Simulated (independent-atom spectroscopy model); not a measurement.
## Li₄CuNi₃O₈: X-ray fluorescence

Material: Li₄CuNi₃O₈, density 4.623 g/cm³ (from a DFT-relaxed cell). Calculated with the Sherman equation for a thick sample under monochromatic light: primary fluorescence only, ideal detector. Only a fixed set of main lines is modelled (Kα, Kβ; from Sc Lℓ, Lη, Lα, Lβ1-4,6,15, Lγ1-3; from Gd Mα and Mβ, which are rough), and Siegbahn partners within 80 eV are merged at their weighted mean. Lines under 1 keV or 0.3 % are left out.

Input settings:

```yaml
task: "xrf"
elements: ["Li", "Cu", "Ni", "O"]
counts: [4, 1, 3, 8]
density: 4.623   # g/cm^3
photon_energy: 12.0   # keV
incidence_angle: 30   # deg
take_off_angle: 60   # deg
```

Conditions: 12 keV photons, incidence 30°, take-off 60° from the surface.

```
energy (keV)  assignment  relative intensity  depth (μm)
       7.472    Ni Kα1,2               100.0          10
       8.041    Cu Kα1,2                42.2          11
       8.265    Ni Kβ1,3                14.4          11
       8.905    Cu Kβ1,3                 3.6         6.9
```

The depth is the 1/e sampling depth of each line in this geometry.

No peak is listed for Li, O: its lines are not excited, lie outside the range or fall under the cut.
